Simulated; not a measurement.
SrTe (rock salt), relaxed and computed with several functionals (plane waves, PAW).

```tsv
functional	a (Å)	gap (eV)	B₀ by P(V) fit (GPa)
LDA	6.526	1.44	39.3
r²SCAN	6.706	2.17	34.9
PBE	6.719	1.78	32.4
HSE06	6.696	2.48	34.3
PBEsol	6.607	1.57	35.7
```

All cells were relaxed under the symmetry of their starts (and spin orders); stability against distortions was not tested throughout. Scalar-relativistic: spin–orbit coupling is off unless named, which matters more the heavier the elements.

Potentials: the later of the program's two PAW sets.

The program is a plane-wave DFT code.
